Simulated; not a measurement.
## How far is this Be3CdS2 from the hull?

The calculation used DFT PBE, scalar-relativistic, plane waves, PAW. Settings: cutoff 420 eV, Γ-centred meshes spaced at most about 0.3 Å⁻¹, and about 0.25 Å⁻¹ or finer for metals (2π included), Gaussian smearing. No spin polarisation.

The zero of energy is the elements' standard structures at the same level; no fitted shifts are applied.

These are static total energies at zero pressure. The reference form of S is held partly by dispersion forces, which this level lacks.

The competitors are the elements and 3 reference phases of this chemical system (from databases or known types: BeS, CdS, CdS2), relaxed at the same level; other known phases may be missing.

The candidate was reached from: Li2CeO3 type (Cmmm).

```yaml
crystal:
  lattice:
    - [2.77620, -5.37539, 0.00000]
    - [2.77620, 5.37539, 0.00000]
    - [0.00000, 0.00000, 3.21644]
  atoms:
    - { symbol: Be, position: [0.18006, 0.81994, 0.50000] }
    - { symbol: Be, position: [0.81994, 0.18006, 0.50000] }
    - { symbol: Be, position: [0.50000, 0.50000, 0.00000] }
    - { symbol: Cd, position: [0.00000, 0.00000, 0.00000] }
    - { symbol: S, position: [0.63501, 0.36499, 0.50000] }
    - { symbol: S, position: [0.36499, 0.63501, 0.50000] }
```

Problem. Into what would it decompose?

Solution. Its formation energy is 0.048 eV/atom. The lowest competing mixture at this composition is this:

```json
{"phase": "Be", "space group": "-", "source": "element", "share of atoms": "0.1667", "ΔE_f (eV/atom)": "0.000"}
{"phase": "Cd", "space group": "-", "source": "element", "share of atoms": "0.1667", "ΔE_f (eV/atom)": "-0.0060"}
{"phase": "BeS", "space group": "F-43m (No. 216)", "source": "COD", "share of atoms": "0.6667", "ΔE_f (eV/atom)": "-1.070"}
```

The lowest database cell of Cd (-0.0060) lies slightly below the reference, hence the non-zero entry.

The mixture lies at -0.714 eV/atom, and the candidate lies 0.76 eV/atom above it. The candidate matches no cell in the subsets of the Crystallography Open Database and the Materials Project at hand. A phase this far over the hull is unlikely to be made.
